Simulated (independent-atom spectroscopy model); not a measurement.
## Electron backscattering and penetration of Er₃Tl₂Cu₅S₈

Material: Er₃Tl₂Cu₅S₈, density 6.79 g/cm³ (from a DFT-relaxed cell). Monte Carlo simulation with 6000 electron tracks, free-atom Dirac elastic cross sections and the Joy-Luo stopping power; no straggling, secondaries or channelling.

Input settings:

```yaml
task: "sem"
elements: ["Er", "Tl", "Cu", "S"]
counts: [3, 2, 5, 8]
density: 6.79   # g/cm^3
beam_energy: [3, 5, 10]   # keV
tilt: 70   # deg
```

Beam tilt 70° from the normal.

```csv
beam (keV),backscatter coefficient,mean exit energy / beam energy,depth holding 99 % of tracks (nm),median deposition depth (nm),radius holding 90 % of exits (nm)
3,0.60,0.78,65,14,40
5,0.61,0.80,140,32,84
10,0.63,0.83,410,98,230
```

Run: 0.45 s of CPU time on 1 thread of Intel(R) Xeon(R) Processor @ 2.60GHz (shared host), peak memory 0.87 GiB.
